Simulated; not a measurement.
La(As$_{3}$Ru)$_{4}$ in Im-3

```cif
data_As24La2Ru8
_chemical_formula_sum 'La2 As24 Ru8'
_space_group_name_H-M_alt 'Im-3'
_space_group_IT_number 204
_space_group_name_Hall '-I 2 2 3'
_cell_length_a 8.60032
_cell_length_b 8.60032
_cell_length_c 8.60032
_cell_angle_alpha 90.000
_cell_angle_beta 90.000
_cell_angle_gamma 90.000
loop_
_atom_site_label
_atom_site_type_symbol
_atom_site_symmetry_multiplicity
_atom_site_Wyckoff_symbol
_atom_site_fract_x
_atom_site_fract_y
_atom_site_fract_z
_atom_site_occupancy
La1 La 2 a 0.00000 0.00000 0.00000 1
As1 As 24 g 0.00000 0.15067 0.34951 1
Ru1 Ru 8 c 0.25000 0.25000 0.25000 1
```

### Question
What layers does a cut along (111) meet, and what is the surface unit cell?

### Answer
Surface mesh 12.163 Å × 12.163 Å, angle 120.0°, area 128.11 Å². The stacking repeats (up to a lateral shift) every 2.483 Å. Layers (atoms within 0.1 Å grouped), per mesh:

| layer | height (Å) | atoms | gap to next (Å) |
|---|---|---|---|
| 1 | 0.00 | As6 La | 0.99 |
| 2 | 0.99 | As3 | 0.25 |
| 3 | 1.24 | Ru4 | 0.25 |
| 4 | 1.50 | As3 | 0.99 |

The structure was relaxed: PBE, not spin-polarised, no dispersion term. This is a model phase: the elements were set into a structure type, and it need not exist. Analysis: spglib and pymatgen, 0.01 Å.
